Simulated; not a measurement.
## Two-dimensional Mo2TiC2O2, first-principles data

Mo$_{2}$TiC$_{2}$O$_{2}$:
```
CELL_PARAMETERS angstrom
      2.92448     0.00000     0.00000
     -1.46224     2.53267     0.00000
      0.00000     0.00000    41.00000
ATOMIC_POSITIONS crystal
  O  0.66667 0.33333 0.40797
  Mo 0.33333 0.66667 0.43690
  C  0.66667 0.33333 0.46856
  Ti 0.00000 0.00000 0.50000
  C  0.33333 0.66667 0.53144
  Mo 0.66667 0.33333 0.56310
  O  0.33333 0.66667 0.59203
```
Free-standing layer in the xy plane with vacuum along z and no interaction between images.

Method: plane-wave PAW r²SCAN+D4. Lattice and atoms are relaxed at this level; other levels are named.

**Structure**

| Quantity | Result |
|---|---|
| In-plane lattice | a = 2.924 Å |
| Distance between the outermost nuclei | 7.55 Å |

**Electronic structure**

| Quantity | Value |
|---|---|
| Electronic character | metallic |
| Work function | 7.23 eV |
| Gap with spin–orbit coupling | about 0.04 eV on the mesh and path |

**Charges**

| Item | Value |
|---|---|
| Bader charges | O -1.01, Mo +1.72, C -1.61, Ti +1.80 e |

Space group P-3m1 (ordered double-metal MXene-type). The layer was typed in or built on a layer type; whether it exists free-standing was not checked. Symmetry was held in the r²SCAN+D4 relaxation; whether a distortion lowers the energy is not shown. No spin polarisation was allowed. No Hubbard U is applied. Without spin polarisation and U, an open-shell compound can come out a false metal. Scalar-relativistic: spin–orbit coupling is off unless named, which matters more the heavier the elements.

Potentials: the later of the program's two PAW sets.
